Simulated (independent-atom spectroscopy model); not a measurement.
Calculated for a thin film: kinematic factor at the mean atomic weight, Rutherford cross section in the laboratory frame with L'Ecuyer screening, area = atoms × cross section. Energy loss, isotope splitting and nuclear resonances are left out, resolution is ideal, and atoms about as light as the ion give no peak. Conditions: 0.3 MeV ¹H ions, scattering angle 150°.

Question: Which composition gives this spectrum?

| energy (keV) | relative intensity |
| --- | --- |
| 286.1 | 57.8 |
| 292.9 | 100.0 |

In this model the signal per atom, relative to the largest, is 0.289 for the peak at 286.1, 1.00 for the peak at 292.9.

A. GdSe₂
B. GdSe
C. Gd₃Se₄
D. Gd₂Se₃

Answer: A. Assignments: 286.1 Se, 292.9 Gd. Intensity over signal per atom gives Se 57.8/0.289 ≈ 200, Gd 100.0/1.00 ≈ 100, in the ratio 2 : 1.
